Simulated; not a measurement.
Ti3C2Te2:
```xyz
7
Lattice="3.2285 0.0000 0.0000 -1.6143 2.7960 0.0000 0.0000 0.0000 44.0000" Properties=species:S:1:pos:R:3 pbc="T T F"
Ti     0.0000     1.8640    19.7051
C      1.6143     0.9320    20.7323
Ti     0.0000     0.0000    22.0000
C      0.0000     1.8640    23.2677
Ti     1.6143     0.9320    24.2949
Te     0.0000     0.0000    26.4241
Te     0.0000     0.0000    17.5759
```
The layer is periodic in x and y and isolated along z.

Relaxed with r²SCAN+D4.

**Question.** All from r²SCAN+D4 (plane waves, PAW), unless another level is named. Give the electronic character.

**Answer.** metallic.

**Question.** And the work function?

**Answer.** 4.30 eV.

Space group P-3m1. The layer was typed in or built on a layer type; whether it exists free-standing was not checked. The cell was relaxed with r²SCAN+D4 under the symmetry of its start; its stability against distortions is not shown here. No spin polarisation was allowed. Spin–orbit coupling is left out wherever it is not named.

Potentials: the later of the program's two PAW sets.
